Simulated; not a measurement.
LaNiO3:
```cif
data_La6Ni6O18
_chemical_formula_sum 'La6 Ni6 O18'
_space_group_name_H-M_alt 'R-3c :H'
_space_group_IT_number 167
_space_group_name_Hall '-R 3 2"c'
_cell_length_a 5.40718
_cell_length_b 5.40718
_cell_length_c 12.94835
_cell_angle_alpha 90.000
_cell_angle_beta 90.000
_cell_angle_gamma 120.000
loop_
_atom_site_label
_atom_site_type_symbol
_atom_site_symmetry_multiplicity
_atom_site_Wyckoff_symbol
_atom_site_fract_x
_atom_site_fract_y
_atom_site_fract_z
_atom_site_occupancy
La1 La 6 a 0.00000 0.00000 0.25000 1
Ni1 Ni 6 b 0.00000 0.00000 0.00000 1
O1 O 18 e 0.54787 0.54787 0.25000 1
```
(The calculation used a cell of 10 atoms; values per cell refer to that cell.)

Relaxed with PBEsol.

**Question.** Decompose the optical modes at the zone centre into irreducible representations, and say which are infrared and Raman allowed.

**Answer.** Point group -3m: Γ_opt = A1g + 2A1u + 3A2g + 3A2u + 4Eg + 5Eu. Infrared: A2u, Eu. Raman: A1g, Eg.

**Question.** Assign frequencies (DFPT, DFT-PBEsol with PAW potentials).

**Answer.** Eg 62, A2g 130, A2u 143, Eu 155, Eg 158, Eu 200, A1g 225, A2u 250, Eu 309, A1u 317, A2g 318, A1u 366, Eu 373, Eg 386, Eg 485, A2u 559, Eu 573, A2g 603 cm⁻¹.

The first step of the workflow began from a Materials Project structure, measured or hypothetical; the Crystallography Open Database files this formula in space group No. 167, but the cells were not matched. Its standing as an ambient phase is unchecked. The PBEsol relaxation kept the symmetry of its start; of distortions, only those at the zone centre were tested. The workflow began spin-polarised and lost its moments. No Hubbard U is applied. The compound may be a true metal, but semilocal functionals without U, or a wrong spin order, can also close a gap. As this level gives no gap, phonon frequencies hold no LO–TO term and depend on the k-mesh and smearing (Fermi–Dirac, 0.1 eV here). Scalar-relativistic: spin–orbit coupling is off unless named, which matters more the heavier the elements.

Potentials: the later of the program's two PAW sets.
